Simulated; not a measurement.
## How far is PAW off for ThSb?

```
Th Sb
1.0
     0.00000    3.18918    3.18918
     3.18918    0.00000    3.18918
     3.18918    3.18918    0.00000
Th Sb
1 1
Direct
  0.50000 0.50000 0.50000
  0.00000 0.00000 0.00000
```

Atoms are numbered in the order listed.

Structure from Materials Project entry mp-1751 (possibly hypothetical), not relaxed further.

Spin–orbit coupling is left out, though it moves levels of the heavy atoms by tenths of an eV or more.

Methods: DFT, LDA, PAW with the program's default frozen-core files, scalar-relativistic; DFT, LDA, all-electron PAW with datasets made for the crystal, scalar-relativistic; DFT, LDA, all-electron LAPW, scalar-relativistic.

For PAW: a Γ-centred 10×10×10 k mesh, Fermi–Dirac smearing of 0.03 eV, cutoff 420 eV, no spin polarisation; the PAW files were made with PBE, and the program remakes their frozen cores for this functional. The crystal-made all-electron datasets (AE datasets) take a cutoff of 280 eV at this cell. LAPW targets a basis error of 1 meV/atom. The runs share mesh, smearing and spin set-up. Plane-wave (PAW) pressures include the program's estimate of the Pulay term.

Stress and pressure are positive in compression.

Levels count from the Fermi level.

| quantity | PAW | AE datasets | LAPW |
| --- | --- | --- | --- |
| pressure (GPa) | -4.60 | -4.56 | -4.55 |
| highest filled level at W (eV) | -2.443 | -2.443 | -2.444 |
| lowest empty level at W (eV) | 0.449 | 0.451 | 0.452 |
| highest filled level at L (eV) | -2.989 | -2.991 | -2.991 |
| lowest empty level at L (eV) | 0.646 | 0.650 | 0.650 |
| highest filled level at Γ (eV) | -0.019 | -0.022 | -0.022 |

Cost: 3 timed runs behind this (inputs of 2 atoms) needed 11 to 15 s of wall time each, on one thread (processor not recorded). The program was a development build.
